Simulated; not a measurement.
Input:

NaF:
```yaml
crystal:
  lattice:
    - [0.00000, 2.54526, 2.54526]
    - [2.54526, 0.00000, 2.54526]
    - [2.54526, 2.54526, 0.00000]
  atoms:
    - { symbol: Na, position: [0.00000, 0.00000, 0.00000] }
    - { symbol: F, position: [0.25000, 0.25000, 0.25000] }
```

This is the PBEsol-relaxed structure.

**Question.** All from PBEsol (plane waves, PAW), unless another level is named. Estimate the static dielectric constant ε0 (ions relaxed, cell fixed).

**Answer.** 3.47.

**Question.** Next, the electronic dielectric constant ε∞ (DFPT)?

**Answer.** 1.71.

**Question.** Predict the magnitude of the largest static χ(2) component.

**Answer.** 0.74 pm/V.

**Question.** Next, the Born charges (a third of the trace)?

**Answer.** Na +0.97, F -0.97 e.

Space group F-43m (zinc blende). The start of the workflow was typed in or built on a structure type; neither database checked (COD, Materials Project) lists it. It is not the phase usual at ambient conditions (space group No. 225). The PBEsol relaxation kept the symmetry of its start; phonons on a q-mesh show no instability.

Potentials: the later of the program's two PAW sets.
